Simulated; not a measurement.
Input:

MgSe (rock salt, space group No. 225), a = b = c = 5.3916 Å, α = β = γ = 90.00°; the cell used has 2 atoms.

This is the LDA-relaxed structure.

Question: All from plane-wave PAW LDA, unless another level is named. Estimate the formation energy from the elements (no fitted shifts).

Answer: -1293 meV/atom.

Question: Predict the hole effective mass, band 2 of 3 at the edge.

Answer: 0.75 along [100], 0.75 along [110], 2.1 along [111] (mₑ).

Question: What about the electron effective mass?

Answer: 0.23, 0.23, 0.49 mₑ (principal values).

Question: Predict the conduction-band minimum.

Answer: at X (3 equivalent valleys).

Question: Predict the weight of the valence-edge state by species (Voronoi cells).

Answer: Se 86 %, Mg 14 %.

Space group Fm-3m (rock salt). The LDA relaxation kept the symmetry of its start. The references are the lowest solids computed at this level, not always the standard phases. Spin–orbit coupling is left out wherever it is not named.

Potentials: the later of the program's two PAW sets.

Edges and masses are those of Kohn–Sham bands, whose gap is no quasiparticle gap.
